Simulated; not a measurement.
RbH (rock salt)

```
CELL_PARAMETERS angstrom
      0.00000     3.00308     3.00308
      3.00308     0.00000     3.00308
      3.00308     3.00308     0.00000
ATOMIC_POSITIONS crystal
  Rb 0.50000 0.50000 0.50000
  H  0.00000 0.00000 0.00000
```

The slice is a {100} plane (indices of the conventional cell) through the point (0.500, 0.500, 0.500) (fractional), spanned by u = [100] and v = [0 1 -1] in vectors of this cell: u (4.25 Å) and v (4.25 Å, at 90° to u). It covers one period; positions are fractions (u, v).

Method: r2SCAN (plane waves to 500 eV, PAW, scalar-relativistic). k mesh 10×10×10. Inside the PAW spheres the values are not all-electron values, and peaks at nuclei hang on which shells count as valence. RbH was relaxed with its symmetry unable to fall.

Three fields on this plane, each scaled to ten steps between its own extremes (0 low, 9 high; the total valence density on a logarithmic scale, the potential cut 8 eV below its top; x marks points blanked near nuclei; v = 0 in the bottom row):

Map A
```
|xxxxx02567776520xxxx|
|xxxxx03577777530xxxx|
|xxxx0146788876410xxx|
|xxx004678999876400xx|
|00014678999998764100|
|12346789xxxxx9876432|
|4556789xxxxxxx987655|
|667789xxxxxxxxx98776|
|777899xxxxxxxxx99877|
|777899xxxxxxxxx99877|
|777899xxxxxxxxx99877|
|667789xxxxxxxxx98776|
|4556789xxxxxxx987655|
|12346789xxxxx9876432|
|00014678999998764100|
|xxx004678999876400xx|
|xxxx0146788876410xxx|
|xxxxx03577777530xxxx|
|xxxxx02567776520xxxx|
|xxxxx01467776410xxxx|
```

Map B
```
|xxxxx85100000158xxxx|
|xxxxx73000000037xxxx|
|xxxx8510011100158xxx|
|xxx862001575100268xx|
|88752001699961002578|
|55310016xxxxx6100135|
|1100016xxxxxxx610001|
|000016xxxxxxxxx61000|
|000159xxxxxxxxx95100|
|000179xxxxxxxxx97100|
|000159xxxxxxxxx95100|
|000016xxxxxxxxx61000|
|1100016xxxxxxx610001|
|55310016xxxxx6100135|
|88752001699961002578|
|xxx862001575100268xx|
|xxxx8510011100158xxx|
|xxxxx73000000037xxxx|
|xxxxx85100000158xxxx|
|xxxxx85100000158xxxx|
```

Map C
```
|xxxxx96410001469xxxx|
|xxxxx86321112368xxxx|
|xxxx9753222223579xxx|
|xxx986433333334689xx|
|99876444445444446789|
|76654445xxxxx5444566|
|4433345xxxxxxx543334|
|112234xxxxxxxxx43221|
|001234xxxxxxxxx43210|
|001235xxxxxxxxx53210|
|001234xxxxxxxxx43210|
|112234xxxxxxxxx43221|
|4433345xxxxxxx543334|
|76654445xxxxx5444566|
|99876444445444446789|
|xxx986433333334689xx|
|xxxx9753222223579xxx|
|xxxxx86321112368xxxx|
|xxxxx96410001469xxxx|
|xxxxx97410001479xxxx|
```

Problem. Assign the maps to these fields: electron localisation function (ELF); valence electron density; electrostatic potential energy of an electron, from the cell's mean.

Solution. A is the electrostatic potential energy of an electron, from the cell's mean; B is the electron localisation function (ELF); C is the valence electron density.
